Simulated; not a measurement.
Al$_{2}$O$_{3}$ (space group Cmc2_1)

```xyz
10
Lattice="4.8526 -2.7652 0.0000 4.8526 2.7652 0.0000 0.0000 0.0000 4.9406" Properties=species:S:1:pos:R:3 pbc="T T T"
Al     8.0764    -0.8870     2.1305
Al     1.6287     0.8870     4.6008
Al     1.6287    -0.8870     2.1305
Al     8.0764     0.8870     4.6008
O      4.8526    -1.5558     4.8971
O      4.8526     1.5558     2.4268
O      7.5565    -0.6626     0.4300
O      2.1486     0.6626     2.9003
O      2.1486    -0.6626     0.4300
O      7.5565     0.6626     2.9003
```

The slice is a (100) plane (indices of the conventional cell) through the point (0.672, 0.993, 0.931) (fractional), spanned by u = [001] and v = [1 -1 0] in vectors of this cell: u (4.94 Å) and v (5.53 Å, at 90° to u). It covers one period; positions are fractions (u, v).

Calculation: PBEsol (plane waves to 420 eV, PAW, scalar-relativistic). k mesh 7×7×7. These are valence fields of a PAW run, semicore shells included where kept as valence: close to a nucleus they are smooth pseudo fields. Al2O3 was relaxed with its symmetry unable to fall. This structure of Al2O3 comes from the Materials Project and wasn't matched to a measured cell, so whether it has been observed is unchecked; the measured ambient cells at hand have space group No. 167.

**Question.** Sketch the valence electron density on this plane as a map.

**Answer.** 
```
|112321112467776531|
|234432111345554322|
|344432100123332222|
|344442100011111112|
|234432100000000001|
|123322100011110000|
|012211000122221000|
|001100001233332100|
|000000001334432100|
|112221112344432100|
|234443322344432101|
|356665421123331112|
|468876531112221113|
|579997531112221113|
|579987531123432123|
|578876433355543223|
|456654333567765433|
|245443223578986532|
|112322123579997531|
|111221113579987531|
```
Scale: ten equal steps from -1.49 (start of '0') to 0.44 (end of '9'), in the order '0123456789'. Values: log₁₀ of the valence density in e/Å³. The map has 18 points along u (one character each, u = 0 at the left) and 20 along v (v = 0 in the bottom row). The scale is logarithmic, as a density can span decades between atoms and voids.
